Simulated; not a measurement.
Nb₂N in space group P-31m (No. 162; Nb on 6k, N on 2d, N on 1a), the unnamed program at the PBEsol level (PAW), all energies at zero smearing, with the estimated change up to a 700 eV cutoff added, with one set of potentials and settings (totals compare only within such a set). Cell of 9 atoms (6 Nb, 3 N): -28117.779 eV.

```
element             reference phase  E (eV/atom)
-------  --------------------------  -----------
Nb       Im-3m, 1 atoms in the cell   -4495.4542
N        P2_13, 8 atoms in the cell    -378.4882
```

Formation energy per atom, worked out: (-28117.779 − 6×(-4495.4542) − 3×(-378.4882))/9 = -1.065 eV/atom (-103 kJ per mol of atoms), at 0 K, without zero-point energy or fitted corrections.

The workflow started from a Materials Project entry (that database holds measured and hypothetical structures alike); the Crystallography Open Database copy checked does not list it. Whether it is the stable phase at ambient conditions was not checked. The cell was relaxed with PBEsol under the symmetry of its start; whether a distortion lowers the energy is not shown. The run is not spin-polarised. The references are the lowest solids computed at this level, not always the standard phases (solids in place of the gases).

Potentials: the later of the program's two PAW sets.
